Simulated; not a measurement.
According to plane-wave PAW r²SCAN, LaAs in the rock salt structure (Fm-3m) relaxes to a = 6.200 Å. La has 6 nearest neighbours from 3.10 Å (octahedral); As has 6 nearest neighbours from 3.10 Å (octahedral).

The Kohn–Sham gap is 0.08 eV (indirect). The valence maximum lies at Γ and the conduction minimum at X (3 equivalent valleys).

The first step of the workflow began from a Materials Project structure, measured or hypothetical; the Crystallography Open Database files this formula in space group No. 225, but the cells were not matched. Its standing as an ambient phase is unchecked. The cell was relaxed with r²SCAN under the symmetry of its start; whether a distortion lowers the energy is not shown. Spin–orbit coupling is left out wherever it is not named.

Potentials: the earlier of the program's two PAW sets. The files were generated under PBE; for other functionals the program regenerates the frozen cores, and for LDA and PBEsol the local potential too.
